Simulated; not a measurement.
Input file for the program:

Input:
```yaml
crystal:
  lattice:
    - [-3.2928612887, 3.2928612887, 5.9410380752]
    - [3.2928612887, -3.2928612887, 5.9410380752]
    - [3.2928612887, 3.2928612887, -5.9410380752]
  atoms:
    - { symbol: Nb, position: [0.0176920673, 0.1848279874, 0.5] }
    - { symbol: Nb, position: [0.9823079327, 0.8151720126, 0.5] }
    - { symbol: Nb, position: [0.1848279874, 0.6848279874, 0.1671359201] }
    - { symbol: Nb, position: [0.8151720126, 0.3151720126, 0.8328640799] }
    - { symbol: Nb, position: [0.6848279874, 0.5176920673, 0.5] }
    - { symbol: Nb, position: [0.3151720126, 0.4823079327, 0.5] }
    - { symbol: Nb, position: [0.5176920673, 0.0176920673, 0.8328640799] }
    - { symbol: Nb, position: [0.4823079327, 0.9823079327, 0.1671359201] }
    - { symbol: Nb, position: [0.5, 0.5, 0.0] }
    - { symbol: Nb, position: [0.0, 0.0, 0.0] }
    - { symbol: Si, position: [0.128646766, 0.628646766, 0.757293532] }
    - { symbol: Si, position: [0.871353234, 0.371353234, 0.242706468] }
    - { symbol: Si, position: [0.628646766, 0.871353234, 0.5] }
    - { symbol: Si, position: [0.371353234, 0.128646766, 0.5] }
    - { symbol: Si, position: [0.75, 0.75, 0.0] }
    - { symbol: Si, position: [0.25, 0.25, 0.0] }
kpoints:
  mp_grid: { grid: [9, 9, 9] }
hamiltonian:
  xc: r2scan
  pseudopotentials: { kind: paw }
scf:
  occupations: { method: gaussian, width: 0.05 }
relax:
  f_tol: 0.01
  max_steps: 60
  cell: { stress_tol: 0.015 }
output: { eigenvalues: true }
```

Output (shortened):

```
Pseudopotential: Nb, paw, valence charge 13
Pseudopotential: Si, paw, valence charge 4
Functional definition: r2SCAN
Crystal: 16 atoms, lattice volume = 257.673 Å³
Basis set: ecut = 500 eV, 6501 PW (Γ), exchange–correlation on 240×240×240 points (64 copies of the dense FFT grid, shifted against one another)
Bands: 93, of which v1, the nominal top of the filled ones, is band 77 counted from 1 (76 counted from 0)
Symmetry: 16 space group operations
Space group: I4/mcm (ITA 140), of the structure as read, at distance tolerance 6.4e-5 Å
k-points: 75 of 729
SCF 1 converged in 8 iterations: F = -49482.511294 eV  dr2 = 1.43e-8
relax step   1: F+E_penalty+E_count = -49482.51129367 eV  Δ(F+E_penalty+E_count) = +0.000e0 eV  max|allowed force component| = 7.213e-3 eV/Å  Δτ_max = 0.0000 Å  P = -0.004 GPa  Ω = 257.673 Å³  (8 SCF iters, dr2 threshold 1.00e-7 eV, accepted)
Crystal: 16 atoms, lattice volume = 257.755 Å³
SCF 2 converged in 7 iterations: F = -49482.511178 eV  dr2 = 1.89e-9
relax step   2: F+E_penalty+E_count = -49482.51117766 eV  Δ(F+E_penalty+E_count) = +1.160e-4 eV  max|allowed force component| = 1.249e-2 eV/Å  Δτ_max = 0.0026 Å  P = -0.050 GPa  Ω = 257.755 Å³  energy of the carried Pulay correction = -3.656e-5 eV  (7 SCF …
Crystal: 16 atoms, lattice volume = 257.674 Å³
SCF 3 converged in 9 iterations: F = -49482.511350 eV  dr2 = 3.00e-12
relax step   3: F+E_penalty+E_count = -49482.51134994 eV  Δ(F+E_penalty+E_count) = -5.627e-5 eV  max|allowed force component| = 1.856e-3 eV/Å  Δτ_max = 0.0010 Å  P = +0.001 GPa  Ω = 257.674 Å³  energy of the carried Pulay correction = -8.965e-7 eV  (9 SCF iters, accepted)
Crystal: 16 atoms, lattice volume = 257.674 Å³
SCF 4 converged in 4 iterations: F = -49482.511361 eV  dr2 = 2.49e-12
relax step   4: F+E_penalty+E_count = -49482.51136052 eV  Δ(F+E_penalty+E_count) = -1.057e-5 eV  max|allowed force component| = 1.856e-3 eV/Å  Δτ_max = 0.0000 Å  P = +0.001 GPa  Ω = 257.674 Å³  stress off target by 1.15e-2 GPa  SCF on the basis re-selected at …
SCF converged after 4 iterations
Stability not checked: this state was not tested for a lower state beside it, because too few of the mixer's solves of this state at the end of the SCF gave a …
Free energy (F): -49482.511361 eV
Harris-Foulkes:  -49482.511361 eV  (|F-HF|=1.46e-11)
Internal energy: -49482.503275 eV  (E = F + TS)
E sigma→0 (E₀):  -49482.507318 eV
Entropy (-TS):   -0.008085 eV (-0.505 meV/atom)
Fermi energy:    16.357392 eV
--- Per-component energies (eV) ---
  E_band       = -835.269074
  E_kinetic    = 4193.842051
  E_local      = -7924.402536  (includes V_loc(G=0)·N_el)
  E_nonlocal   = 1333.718229
  E_hartree    = 2587.947217
  E_xc         = -2018.494771
  E_vxc        = -2682.519690  (∫ρ·V_xc dr)
  E_paw        = -34016.689677  (= ΣΔE_a)
  E_vpaw       = -1091.811992  (= ΣTr[D̂ρ^β])
  E_aug_tail   = 0.000061  (compensation charges beyond the density's cutoff)
  E_vtau       = 160.010326  (kinetic-family band-sum trace: ∫τ·v_τ [+ j·A + Jᵃ·Aᵃ] dr)
  E_ewald      = -13636.040945
  E_core_change = -2.382905  (= ΣΔE_core)
  E_smearing   = -0.008085  (= −TS)
  E_closure    = 0.000000  (closes the sum)
  Σ components = -49482.511361   (vs F -49482.511361, Δ=0.00e0)
--- Forces (eV/Å), atoms counted from 1 ---
  atom   1  Nb     0.00056753    -0.00056753     0.00185634
  atom   2  Nb    -0.00056753     0.00056753    -0.00185634
  atom   3  Nb     0.00056753     0.00056753     0.00185634
  atom   4  Nb    -0.00056753    -0.00056753    -0.00185634
  atom   5  Nb    -0.00056753     0.00056753     0.00185634
  atom   6  Nb     0.00056753    -0.00056753    -0.00185634
  atom   7  Nb    -0.00056753    -0.00056753     0.00185634
  atom   8  Nb     0.00056753     0.00056753    -0.00185634
  atom   9  Nb     0.00000000     0.00000000     0.00000000
  atom  10  Nb     0.00000000     0.00000000     0.00000000
  atom  11  Si    -0.00077553    -0.00077553     0.00000000
  atom  12  Si     0.00077553     0.00077553     0.00000000
  atom  13  Si     0.00077553    -0.00077553     0.00000000
  atom  14  Si    -0.00077553     0.00077553     0.00000000
  atom  15  Si     0.00000000     0.00000000     0.00000000
  atom  16  Si     0.00000000     0.00000000     0.00000000
  max |Σ_I F_I| component: 6.83e-18 eV/Å
--- Stress (GPa, compression-positive) ---
       -0.003949       0.000000       0.000000
        0.000000      -0.003949       0.000000
        0.000000       0.000000       0.011524
  P = ⅓ Tr σ = 0.0012 GPa (0.012 kbar)
--- Band table (eV; the first three rows and the last of 75) ---
  k-point 0: bands = ["-40.5113", "-40.4466", "-40.4423", "-40.4423", "-40.4099", "-40.4085", "-40.3914", "-40.3914", "-40.2874", "-40.2697", "-16.1929", "-16.1702", "-16.1661", "-16.1538", "-16.1538", "-16.0341", "-16.0203", "-16.0203", "-15.9732", …
  k-point 1: bands = ["-40.5083", "-40.4468", "-40.4468", "-40.4423", "-40.4088", "-40.4052", "-40.3936", "-40.3935", "-40.2852", "-40.2704", "-16.1935", "-16.1867", "-16.1552", "-16.1451", "-16.1186", "-16.0558", "-16.0196", "-16.0113", "-15.9946", …
  k-point 2: bands = ["-40.4999", "-40.4552", "-40.4478", "-40.4424", "-40.4080", "-40.3992", "-40.3988", "-40.3974", "-40.2800", "-40.2722", "-16.2088", "-16.1664", "-16.1246", "-16.1220", "-16.0900", "-16.0886", "-16.0175", "-16.0145", "-16.0120", …
  k-point 74: bands = ["-40.4873", "-40.4504", "-40.4477", "-40.4417", "-40.4386", "-40.4132", "-40.3870", "-40.3867", "-40.2866", "-40.2617", "-16.1813", "-16.1737", "-16.1425", "-16.1091", "-16.0976", "-16.0661", "-16.0646", "-16.0229", "-15.9899", …
--- Relaxed structure (3 steps of the walk, 2 accepted, 1 SCFs on fresh bases) ---
  F+E_penalty+E_count = -49482.51136052 eV   max|allowed force component| = 1.856e-3 eV/Å   (the final SCF, on the basis selected at the relaxed cell)
  cell:  # Å, volume = 257.6738 Å³
    - [-3.2932636226272862, 3.2932636226272862, 5.939600967853813]
    - [3.2932636226272862, -3.2932636226272862, 5.939600967853813]
    - [3.2932636226272862, 3.2932636226272862, -5.939600967853813]
  atoms:
    - { symbol: Nb, position: [0.017820984681890945, 0.184772740215211, 0.4999999999999999] }
    - { symbol: Nb, position: [0.982179015318109, 0.8152272597847889, 0.4999999999999999] }
    - { symbol: Nb, position: [0.18477274021521103, 0.6847727402152108, 0.16695175553332012] }
    - { symbol: Nb, position: [0.815227259784789, 0.31522725978478894, 0.8330482444666799] }
    - { symbol: Nb, position: [0.6847727402152108, 0.5178209846818909, 0.4999999999999999] }
    - { symbol: Nb, position: [0.3152272597847888, 0.482179015318109, 0.5] }
    - { symbol: Nb, position: [0.5178209846818909, 0.017820984681890917, 0.8330482444666798] }
    - { symbol: Nb, position: [0.482179015318109, 0.982179015318109, 0.1669517555333202] }
    - { symbol: Nb, position: [0.49999999999999994, 0.49999999999999994, 0.0] }
    - { symbol: Nb, position: [0.0, 0.0, 0.0] }
    - { symbol: Si, position: [0.12862008273793873, 0.6286200827379387, 0.7572401654758774] }
    - { symbol: Si, position: [0.8713799172620611, 0.3713799172620612, 0.24275983452412242] }
    - { symbol: Si, position: [0.6286200827379387, 0.8713799172620611, 0.4999999999999999] }
    - { symbol: Si, position: [0.37137991726206115, 0.12862008273793873, 0.4999999999999999] }
    - { symbol: Si, position: [0.7500000000000001, 0.7500000000000001, 0.0] }
    - { symbol: Si, position: [0.24999999999999997, 0.24999999999999997, 0.0] }
```

Cost: very roughly 17 core-minutes on shared cores.

The first step of the workflow began from a Materials Project structure, measured or hypothetical; the Crystallography Open Database files this formula in space group No. 140, but the cells were not matched. Its standing as an ambient phase is unchecked. The cell was relaxed with r²SCAN under the symmetry of its start; its stability against distortions is not shown here. The run is not spin-polarised. Scalar-relativistic: spin–orbit coupling is off unless named, which matters more the heavier the elements.

Potentials: the later of the program's two PAW sets.

The program is a plane-wave DFT code.
